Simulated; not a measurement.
**Notes on CsAuBr3**

```
Au Br Cs
1.0
     0.00000    7.68820    0.00000
     7.68820    0.00000    0.00000
     3.84410    3.84410   -5.60222
Au Br Cs
2 6 2
Cartesian
  0.0000 0.0000 0.0000
  3.8441 3.8441 0.0000
  1.7068 1.7068 0.0000
  5.9814 1.7068 0.0000
  5.9814 5.9814 0.0000
  1.7068 5.9814 0.0000
  7.6882 7.6882 -3.2246
  3.8441 3.8441 -2.3776
  3.8441 7.6882 -2.8011
  7.6882 3.8441 -2.8011
```

The numbers come from plane-wave PAW DFT: Nothing was relaxed.

Stress: The pressure is 3.8 GPa (compression positive), so with the atoms held at these fractions the cell would first expand; the forces are large, so a full relaxation may end otherwise.
Forces: The largest is on Br6 (and as large on other atoms): 0.96 eV/Å, components (0.68, -0.68, 0.00). It makes 180° with the line to a nearest neighbour, Au1 at 2.41 Å, pointing away from it.
Electronic structure: The gap is 0.89 eV, indirect (the least direct gap found is 0.92 eV). A semilocal functional usually gives too small a gap.
Formation energy: -0.87 eV an atom against the elements' usual phases (free molecules for gases, crystals otherwise, with no correction for O₂ or N₂), so it is bound against them; other compounds may still compete. Relaxing would lower it.
Band edges: Within 0.7 eV of the edges, the states project mainly on Br p (67 %) and Au d (24 %) below the gap and on Br p (64 %) and Au d (30 %) above it.

Origin: a database entry at a rescaled volume. 

The run behind this (10 atoms in its input) needed 70 s of wall time on one thread (processor not recorded). The program was a development build.
